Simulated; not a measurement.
Is this Yb2Tl structure stable?

It was reached by relaxing an invented guess, and it needn't be the stable form of this composition.

Method: DFT PBE, scalar-relativistic, plane waves, PAW. Cutoff 420 eV, Γ-centred 10×10×10 mesh (3-atom cell), Gaussian smearing of 0.10 eV, no spin polarisation.

```cif
data_structure
_symmetry_space_group_name_H-M 'Fm-3m'
_symmetry_Int_Tables_number 225
_cell_length_a 7.5101
_cell_length_b 7.5101
_cell_length_c 7.5101
_cell_angle_alpha 90.000
_cell_angle_beta 90.000
_cell_angle_gamma 90.000
_cell_volume 423.59
loop_
_atom_site_label
_atom_site_type_symbol
_atom_site_symmetry_multiplicity
_atom_site_Wyckoff_symbol
_atom_site_fract_x
_atom_site_fract_y
_atom_site_fract_z
_atom_site_occupancy
Yb1 Yb 8 c 0.25000 0.75000 0.75000 1
Tl1 Tl 4 a 0.00000 0.00000 0.00000 1
```

Formation energies are uncorrected and refer to the elements' standard structures at the same level.

Problem. These tests were run: energy against the elements; phonons at Γ. What do they show?

Solution.

```
                       test                       result
energy against the elements                −0.13 eV/atom
               phonons at Γ  lowest optical mode 80 cm⁻¹
```

It fails none of these tests. Other phases of the system weren't compared here, so this isn't yet thermodynamic stability. Phonons away from Γ weren't computed.

These runs have no spin–orbit coupling, which can matter for Tl. The 4f shell of Yb is treated without a Hubbard U. Trial moments died out on the coarse mesh, so the last step has no spin; another magnetic start might hold. The run for the phonons used a 10×10×10 k mesh and Fermi–Dirac smearing of 0.15 eV.

Wall-clock times, where recorded: PBE single point (2 runs, 3 atoms), 2.7 to 7.8 s each; PBE cell relaxation (2 runs, 3 atoms), 25 to 77 s each; PBE phonon run, 2.5 min. They ran on one thread of Arm Neoverse V2. Launch command: `dft run input.yaml --threads 1 --pin off --max-ram 2048MiB --backend cpu --events-out ev --progress --plain --runs-dir out`. This isn't a like-for-like benchmark. The hosts were shared with other jobs. The program was a development build.
